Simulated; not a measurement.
One stationary structure of Os. These are r2SCAN (plane waves to 500 eV, PAW, scalar-relativistic) values and carry that method's errors.

```cif
data_Os4
_chemical_formula_sum 'Os4'
_space_group_name_H-M_alt 'P 1'
_space_group_IT_number 1
_cell_length_a 2.72447
_cell_length_b 2.72447
_cell_length_c 8.75102
_cell_angle_alpha 90.000
_cell_angle_beta 90.000
_cell_angle_gamma 120.000
loop_
_space_group_symop_operation_xyz
  'x, y, z'
loop_
_atom_site_label
_atom_site_type_symbol
_atom_site_fract_x
_atom_site_fract_y
_atom_site_fract_z
_atom_site_occupancy
Os1 Os 0.00000 0.00000 0.00000 1
Os2 Os 0.00000 0.00000 0.50000 1
Os3 Os 0.33333 0.66667 0.25000 1
Os4 Os 0.66667 0.33333 0.75000 1
```

Task: Find the space group and the Wyckoff positions (tolerance 0.01 Å).

Result: Space group P6₃/mmc (No. 194); a = 2.7245 Å, b = 2.7245 Å, c = 8.7510 Å, α = 90.00°, β = 90.00°, γ = 120.00°

```csv
atom,site,symmetry,x,y,z
Os,2a,-3m.,0.0000,0.0000,0.0000
Os,2c,-6m2,0.3333,0.6667,0.2500
```

This is the AFLOW prototype A_hP4_194_ac (A3', as in La).

Task: Give the shortest distances between elements (the closest pairs, up to four, under 3.6 Å).

Result: Os–Os 2.69 Å.

| Property | Value |
|---|---|
| Volume per atom | 14.06 Å³ |
| Band gap | no gap (metallic) |
| Density of states at the Fermi level | about 0.88 states/eV/atom (0.05 eV Fermi–Dirac broadening, 20×20×6 k-mesh) |

No spin polarisation in the result.

The run could not lose the symmetry of its start; a randomly shaken copy of 8 atoms returns to this structure.

All atoms sit on sites fixed by symmetry, so only the cell could relax.

The relaxed structure here is a generated cell of Os: the first start was made by placing the elements on the sites of a structure type, and the end was not matched to a known phase here, so it may be hypothetical. A known form of Os has the same space group but another cell.
